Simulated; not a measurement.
GeOs:
```yaml
crystal:
  lattice:
    - [3.48701, 0.00000, 0.00000]
    - [-1.74351, 3.01984, 0.00000]
    - [0.00000, 0.00000, 2.96432]
  atoms:
    - { symbol: Os, position: [0.00000, 0.00000, 0.00000] }
    - { symbol: Ge, position: [0.66667, 0.33333, 0.50000] }
```

This is the PBEsol-relaxed structure. Tensor components refer to the Cartesian frame of this cell.

Question: All from the unnamed program at the PBEsol level (PAW), unless another level is named. Give the bulk modulus (Birch–Murnaghan fit).

Answer: 211 GPa.

Question: What about the elastic constants (relaxed ions, GPa)?

Answer: C11 = 180, C12 = 248, C13 = 181, C33 = 456, C44 = 138.

Question: Give the highest zone-centre frequency.

Answer: 7.72 THz.

Space group P-6m2. A made-up cell: these elements were put on the sites of a structure type; neither database checked (COD, Materials Project) lists it. Its standing as an ambient phase is unchecked. The cell keeps a stress of up to 0.2 GPa. The cell was relaxed with PBEsol under the symmetry of its start. At this level the phase is mechanically unstable. The run is not spin-polarised. As this level gives no gap, shear constants depend on the k-mesh and smearing (Fermi–Dirac, 0.1 eV here). As this level gives no gap, phonon frequencies hold no LO–TO term and depend on the k-mesh and smearing (Fermi–Dirac, 0.1 eV here). Spin–orbit coupling is left out wherever it is not named.

Potentials: the earlier of the program's two PAW sets. The files were generated under PBE; for other functionals the program regenerates the frozen cores, and for LDA and PBEsol the local potential too.
